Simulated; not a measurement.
A starting guess for NbAlB:

```xyz
6
Lattice="1.6145 -7.0357 0.0000 1.6145 7.0357 0.0000 0.0000 0.0000 3.1191" Properties=species:S:1:pos:R:3 pbc="T T T"
Al     1.6145    -2.7961     0.7798
Al     1.6145     2.7961     2.3393
B      1.6145     0.4734     2.3393
B      1.6145    -0.4734     0.7798
Nb     1.6145     5.7759     2.3393
Nb     1.6145    -5.7759     0.7798
```

**Question.** What pressure and largest force component does PBEsol (plane waves, PAW) find here?

**Answer.** 11.9 GPa and 0.60 eV/Å.

**Question.** Cell and atoms are relaxed under the start's symmetry. What changes?

**Answer.** The volume grows by 5.8 % and the energy changes by -34 meV/atom; space group Cmcm. Structure at the end of this first relaxation, on a coarse k-mesh:
```xyz
6
Lattice="1.6486 -7.3067 0.0000 1.6486 7.3067 0.0000 0.0000 0.0000 3.1130" Properties=species:S:1:pos:R:3 pbc="T T T"
Al     1.6486    -2.9197     0.7782
Al     1.6486     2.9197     2.3347
B      1.6486     0.4480     2.3347
B      1.6486    -0.4480     0.7782
Nb     1.6486     6.0216     2.3347
Nb     1.6486    -6.0216     0.7782
```

The start of the workflow was typed in or built on a structure type; neither database checked (COD, Materials Project) lists it. Whether it is the stable phase at ambient conditions was not checked. The cell was relaxed with PBEsol under the symmetry of its start; its stability against distortions is not shown here. No spin polarisation was allowed.

Potentials: the later of the program's two PAW sets.
